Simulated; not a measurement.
CoGe (C2/m), relaxed with r²SCAN (plane waves, PAW): a = 11.6083 Å, b = 3.7155 Å, c = 4.8718 Å, α = 90.00°, β = 99.33°, γ = 90.00°.

```
Quantity        Result
--------------  ------
ΔH_f (eV/atom)   -0.05
```

Task: The same phase is relaxed and computed with PBEsol in the same code. What are the cell and these values now?

Result: a = 11.5273 Å, b = 3.7129 Å, c = 4.8617 Å, α = γ = 90.00°, β = 99.58°.

- ΔH_f (eV/atom): -0.29

Standing as an ambient phase not checked: CoGe, C2/m (Pearson symbol mS16). All cells were relaxed under the symmetry of their starts (and spin orders); stability against distortions was not tested throughout. Rows with no word on spin ran without spin polarisation. Spin–orbit coupling is left out wherever it is not named.

Potentials: the later of the program's two PAW sets.

The program is a plane-wave DFT code.

Formation energies count from the lowest solids of the elements computed at the same level, not from gases.
